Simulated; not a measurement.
CdO:
Space group Fm-3m (No. 225); a = b = c = 4.706 Å, α = β = γ = 90.00°

```
atom  site  symmetry       x       y       z
----  ----  --------  ------  ------  ------
Cd      4a      m-3m  0.0000  0.0000  0.0000
O       4b      m-3m  0.5000  0.5000  0.5000
```
(The calculation used a cell of 2 atoms; values per cell refer to that cell.)

Relaxed with r²SCAN. Plane-wave PAW r²SCAN gives a gap of 0.09 eV.

Q: What gap does HSE06 give on the same cell (PAW)?

A: 0.90 eV, 0.80 eV more. The hybrid was solved on a coarser mesh and at special points; its gap is the smallest among all of these.

```tsv
k	v1 r²SCAN	c1 r²SCAN	v1 HSE06	c1 HSE06
Γ	-1.36	0.09	-1.37	0.90
X	-2.31	4.60	___	___
L	0.00	5.07	___	___
W	-1.82	6.70	___	___
K	-1.26	6.14	___	___
```

Q: Top valence (v1) and lowest conduction level (c1) in eV from each method's valence maximum (which need not be a listed point): supply the withheld HSE06 values.

A: 
- L, v1 HSE06: 0.00
- L, c1 HSE06: 5.87
- K, v1 HSE06: -1.35
- K, c1 HSE06: 7.23
- X, v1 HSE06: -2.43
- X, c1 HSE06: 5.62
- W, v1 HSE06: -1.92
- W, c1 HSE06: 7.85

Cost on shared cores: the r²SCAN run (SCF on a 10×10×10 mesh, then bands and DOS) roughly 7 core-seconds, the HSE06 run (SCF on 8×8×8, then a few points) about 50 core-seconds (a rough figure); the tasks are unlike.

The r²SCAN relaxation kept the symmetry of its start; of distortions, only those at the zone centre were tested. Scalar-relativistic: spin–orbit coupling is off unless named, which matters more the heavier the elements.

Potentials: the later of the program's two PAW sets.
